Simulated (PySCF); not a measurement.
A molecule has these computed properties:

| Quantity | Result |
|---|---|
| highest occupied level (B3LYP/def2-TZVP, PySCF; gas phase, geometry TPSSh-D3(BJ)/def2-SVP) | -7.40 eV |
| dipole moment (PBE/def2-TZVP, PySCF; gas phase, geometry TPSSh-D3(BJ)/def2-SVP) | 2.01 D |
| highest occupied level (PBE/def2-TZVP, PySCF; gas phase, geometry TPSSh-D3(BJ)/def2-SVP) | -6.32 eV |
| mean static polarisability (B3LYP/def2-TZVP, PySCF; gas phase, geometry TPSSh-D3(BJ)/def2-SVP) | 59.3 bohr³ |
| mean static polarisability (PBE/def2-TZVP, PySCF; gas phase, geometry TPSSh-D3(BJ)/def2-SVP) | 60.5 bohr³ |
| orbital gap (PBE/def2-TZVP, PySCF; gas phase, geometry TPSSh-D3(BJ)/def2-SVP) | 5.98 eV |
| orbital gap (B3LYP/def2-TZVP, PySCF; gas phase, geometry TPSSh-D3(BJ)/def2-SVP) | 7.88 eV |
| dipole moment (B3LYP/def2-TZVP, PySCF; gas phase, geometry TPSSh-D3(BJ)/def2-SVP) | 2.07 D |

To which candidate do these values belong?
(A) C3H4ClF (SMILES C/C(Cl)=C\F)
(B) H3Cl3OSiSn (SMILES [SiH3][O][Sn]([Cl])([Cl])[Cl])
(C) C4H7Cl (SMILES C[C@@H]1C[C@H]1Cl)
(D) C4H5BO2 (SMILES C#CB(O)C(C)=O)

C, C4H7Cl (SMILES C[C@@H]1C[C@H]1Cl). The others differ: C4H5BO2 (SMILES C#CB(O)C(C)=O) has orbital gap 2.93 eV (PBE/def2-TZVP, PySCF; gas phase, geometry r2SCAN-D4/def2-SVP) and highest occupied level -5.39 eV (PBE/def2-TZVP, PySCF; gas phase, geometry r2SCAN-D4/def2-SVP); C3H4ClF (SMILES C/C(Cl)=C\F) has dipole moment 0.54 D (PBE/def2-TZVP, PySCF; gas phase, geometry PBE0-D3(BJ)/def2-SVP) and orbital gap 4.95 eV (PBE/def2-TZVP, PySCF; gas phase, geometry PBE0-D3(BJ)/def2-SVP); H3Cl3OSiSn (SMILES [SiH3][O][Sn]([Cl])([Cl])[Cl]) has orbital gap 3.42 eV (PBE/def2-TZVP, PySCF; gas phase, geometry B3LYP-D3(BJ)/def2-SVP) and highest occupied level -7.68 eV (PBE/def2-TZVP, PySCF; gas phase, geometry B3LYP-D3(BJ)/def2-SVP).
